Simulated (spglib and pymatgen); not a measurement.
# ZnS: a form to analyse

Data:

```xyz
32
Lattice="3.8073 0.0000 0.0000 -1.9037 3.2972 0.0000 0.0000 0.0000 49.8454" Properties=species:S:1:pos:R:3 pbc="T T T"
Zn     0.0000     2.1982    28.0480
Zn     1.9037     1.0991     6.2307
Zn     0.0000     0.0000    18.6920
Zn     0.0000     2.1982     3.1153
Zn     1.9037     1.0991    24.9277
Zn     0.0000     2.1982    15.5767
Zn     1.9037     1.0991    12.4614
Zn     0.0000     0.0000    40.4994
Zn     1.9037     1.0991    37.3841
Zn     0.0000     0.0000     9.3460
Zn     0.0000     2.1982    21.8074
Zn     0.0000     2.1982    46.7301
Zn     0.0000     0.0000    31.1534
Zn     1.9037     1.0991    43.6147
Zn     0.0000     2.1982    34.2687
Zn     0.0000     0.0000     0.0000
S      0.0000     0.0000    11.6838
S      0.0000     2.1982    17.9095
S      1.9037     1.0991    14.7941
S      1.9037     1.0991    27.2654
S      0.0000     2.1982     5.4481
S      1.9037     1.0991    39.7168
S      0.0000     2.1982    49.0628
S      1.9037     1.0991    45.9475
S      0.0000     0.0000    42.8372
S      0.0000     2.1982    30.3758
S      0.0000     0.0000    21.0298
S      0.0000     2.1982    36.6015
S      0.0000     0.0000    33.4911
S      0.0000     0.0000     2.3378
S      1.9037     1.0991     8.5634
S      0.0000     2.1982    24.1451
```

What is the symmetry of this crystal? Give space group, standard cell and sites.

Trigonal, point group 3m, Pearson symbol hP32; the primitive cell holds 32 atoms. Sites, in one of the equivalent choices of origin:

Space group P3m1 (No. 156); a = b = 3.807 Å, c = 49.845 Å, α = β = 90.00°, γ = 120.00°

```
atom  site  symmetry       x       y       z
----  ----  --------  ------  ------  ------
Zn      1b       3m.  0.3333  0.6667  0.5627
Zn      1c       3m.  0.6667  0.3333  0.1250
Zn      1a       3m.  0.0000  0.0000  0.3750
Zn      1b       3m.  0.3333  0.6667  0.0625
Zn      1c       3m.  0.6667  0.3333  0.5001
Zn      1b       3m.  0.3333  0.6667  0.3125
Zn      1c       3m.  0.6667  0.3333  0.2500
Zn      1a       3m.  0.0000  0.0000  0.8125
Zn      1c       3m.  0.6667  0.3333  0.7500
Zn      1a       3m.  0.0000  0.0000  0.1875
Zn      1b       3m.  0.3333  0.6667  0.4375
Zn      1b       3m.  0.3333  0.6667  0.9375
Zn      1a       3m.  0.0000  0.0000  0.6250
Zn      1c       3m.  0.6667  0.3333  0.8750
Zn      1b       3m.  0.3333  0.6667  0.6875
Zn      1a       3m.  0.0000  0.0000  0.0000
S       1a       3m.  0.0000  0.0000  0.2344
S       1b       3m.  0.3333  0.6667  0.3593
S       1c       3m.  0.6667  0.3333  0.2968
S       1c       3m.  0.6667  0.3333  0.5470
S       1b       3m.  0.3333  0.6667  0.1093
S       1c       3m.  0.6667  0.3333  0.7968
S       1b       3m.  0.3333  0.6667  0.9843
S       1c       3m.  0.6667  0.3333  0.9218
S       1a       3m.  0.0000  0.0000  0.8594
S       1b       3m.  0.3333  0.6667  0.6094
S       1a       3m.  0.0000  0.0000  0.4219
S       1b       3m.  0.3333  0.6667  0.7343
S       1a       3m.  0.0000  0.0000  0.6719
S       1a       3m.  0.0000  0.0000  0.0469
S       1c       3m.  0.6667  0.3333  0.1718
S       1b       3m.  0.3333  0.6667  0.4844
```

The structure is the DFT-relaxed one (GGA, GGA+U or r2SCAN) of Materials Project entry mp-556775. Analysis: spglib and pymatgen, 0.01 Å.
